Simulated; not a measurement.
## TaAl5 and its competing phases

These are results of an electronic-structure code, DFT PBE, scalar-relativistic, plane waves, PAW, not measurements. All cells share a 420 eV cutoff and Γ-centred k meshes spaced at most about 0.3 Å⁻¹ (about 0.25 or finer for metals, 2π included). No spin polarisation.

Energies over the elements count from the elements' standard structures at the same level, with no fitted energy shifts.

These are static total energies at zero pressure. Spin–orbit coupling, which can matter for Ta, is left out.

The competitors are the elements and 3 reference phases of this chemical system (from databases or known types: Ta2Al, Ta5Al3, TaAl3), relaxed at the same level; other known phases may be missing.

The candidate was reached from: LuCu5 type (F-43m).

```
Ta Al
1.0
     0.00000    3.64318    3.64318
     3.64318    0.00000    3.64318
     3.64318    3.64318    0.00000
Ta Al
1 5
Direct
  0.00000 0.00000 0.00000
  0.37492 0.87525 0.37492
  0.37492 0.37492 0.87525
  0.37492 0.37492 0.37492
  0.87525 0.37492 0.37492
  0.75000 0.75000 0.75000
```

Problem. Into what would it decompose?

Solution. Its formation energy is -0.068 eV/atom. The lowest competing mixture at this composition is this:

| phase | space group | source | share of atoms | ΔE_f (eV/atom) |
| --- | --- | --- | --- | --- |
| Al | - | element | 0.3333 | 0.000 |
| TaAl3 | I4/mmm (No. 139) | COD | 0.6667 | -0.314 |

The mixture lies at -0.209 eV/atom, and the candidate lies 141 meV/atom above it. The candidate matches no cell in the subsets of the Crystallography Open Database and the Materials Project at hand. It is metastable at best. Whether it is a true minimum wasn't tested by phonons.
